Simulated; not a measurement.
# LiNbO3: computed property card

LiNbO3:
```yaml
crystal:
  lattice:
    - [2.59127, 1.49607, 4.54937]
    - [-2.59127, 1.49607, 4.54937]
    - [0.00000, -2.99214, 4.54937]
  atoms:
    - { symbol: Li, position: [0.75000, 0.75000, 0.75000] }
    - { symbol: Li, position: [0.25000, 0.25000, 0.25000] }
    - { symbol: Nb, position: [0.00000, 0.00000, 0.00000] }
    - { symbol: Nb, position: [0.50000, 0.50000, 0.50000] }
    - { symbol: O, position: [0.62958, 0.87042, 0.25000] }
    - { symbol: O, position: [0.37042, 0.12958, 0.75000] }
    - { symbol: O, position: [0.25000, 0.62958, 0.87042] }
    - { symbol: O, position: [0.75000, 0.37042, 0.12958] }
    - { symbol: O, position: [0.87042, 0.25000, 0.62958] }
    - { symbol: O, position: [0.12958, 0.75000, 0.37042] }
```

Space group R-3c (No. 167); conventional cell a = b = 5.1825 Å, c = 13.6481 Å, α = β = 90.00°, γ = 120.00°.

Method: plane-wave PAW PBEsol. Geometry: relaxed at this level of theory. Other levels are named where they apply.

### Cell and energy

```json
{
  "volume_per_atom": "10.58 Å³",
  "density": "4.64 g/cm³",
  "Formation energy from the elements (no fitted shifts)": "-2.56 eV/atom"
}
```

### Electronic structure

```json
{
  "band_gap": "2.55 eV (indirect)",
  "valence_band_maximum": "on the Γ–S0 line, 41 % of the way from Γ (k = 0.000, 0.151, -0.151 in fractions of the reciprocal vectors)",
  "conduction_band_minimum": "at F (3 equivalent valleys)",
  "smallest_direct_gap_on_the_standard_path": "2.65 eV",
  "electron_effective_mass": "0.32, 0.53, 6.9 mₑ (principal values)",
  "Electron effective mass with spin–orbit coupling": "0.32, 0.53, 6.9 mₑ (principal values)",
  "hole_effective_mass": "1.3, 2.1, 2.1 mₑ (principal values)",
  "Hole effective mass with spin–orbit coupling": "1.3, 2.1, 2.1 mₑ (principal values)",
  "HSE06 gap on the PBEsol cell": "3.96 eV",
  "Gap with spin–orbit coupling": "2.55 eV"
}
```

### Mechanics

```json
{
  "Bulk modulus (Birch–Murnaghan fit)": "151 GPa",
  "Pressure derivative B′": "5.0",
  "Elastic constants (relaxed ions, GPa)": "C11 = 281, C12 = 70.8, C13 = 99.6, C14 = -30.7, C33 = 268, C44 = 101",
  "mechanical_stability": "stable (all eigenvalues of C positive)",
  "hill_bulk_and_shear_moduli": "152 and 95.0 GPa",
  "Young's modulus": "236 GPa",
  "Poisson's ratio": "0.24",
  "debye_temperature_from_the_elastic_constants": "681 K"
}
```

### Dielectric response

```json
{
 "Electronic dielectric constant ε∞ (DFPT)": "6.14 (xx = yy), 6.85 (zz)",
 "Born charges (a third of the trace)": "Li +1.13, Nb +8.62, O -3.25 e"
}
```

The workflow started from a Materials Project entry (that database holds measured and hypothetical structures alike); the Crystallography Open Database files this formula in space group No. 167, but the cells were not matched. It is not the phase usual at ambient conditions (space group No. 161). Symmetry was held in the PBEsol relaxation; its stability against distortions is not shown here. The run is not spin-polarised. The references are the lowest solids computed at this level, not always the standard phases (solids in place of the gases). Spin–orbit coupling is left out wherever it is not named.

Potentials: the earlier of the program's two PAW sets. The files were generated under PBE; for other functionals the program regenerates the frozen cores, and for LDA and PBEsol the local potential too.
